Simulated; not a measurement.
### Question
Name crystals whose computed values (DFT-PBE with PAW potentials) fall in these windows: G_Hill (GPa) 11 to 13; highest Γ mode, no LO–TO term (cm⁻¹) 150 to 200.

### Answer


```json
[
 {"crystal": "NaZnSb, P4/nmm (Na on 2c, Zn on 2a, Sb on 2c)", "G_Hill (GPa)": "12.1", "highest Γ mode, no LO–TO term (cm⁻¹)": "179"},
 {"crystal": "NaBi, L1₀ or tetragonal B2", "G_Hill (GPa)": "12.8", "highest Γ mode, no LO–TO term (cm⁻¹)": "152"}
]
```
Others may fit too.

Standing as an ambient phase not checked: NaZnSb, P4/nmm (Na on 2c, Zn on 2a, Sb on 2c); NaBi, L1₀ or tetragonal B2. Perhaps ordered models of mixed-site phases: NaBi, L1₀ or tetragonal B2. All cells were relaxed under the symmetry of their starts (and spin orders); stability against distortions was not tested throughout. Spin–orbit coupling is left out wherever it is not named.

Potentials: the later of the program's two PAW sets.
